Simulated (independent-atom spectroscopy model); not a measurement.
## Cu₅As₂: electron backscattering and penetration

Material: Cu₅As₂, density 8.173 g/cm³ (from a cell in the Crystallography Open Database). Monte Carlo simulation with 6000 electron tracks, free-atom Dirac elastic cross sections and the Joy-Luo stopping power; no straggling, secondaries or channelling.

Beam tilt 0° from the normal.

```
beam (keV)  backscatter coefficient  mean exit energy / beam energy  depth holding 99 % of tracks (nm)  median deposition depth (nm)  radius holding 90 % of exits (nm)
         2                     0.31                            0.69                                 32                           9.6                                 15
         3                     0.31                            0.69                                 56                            17                                 28
        20                     0.30                            0.68                               1100                           350                                650
```

Run: 0.73 s of CPU time on 1 thread of Intel(R) Xeon(R) Processor @ 2.60GHz (shared host), peak memory 0.87 GiB.
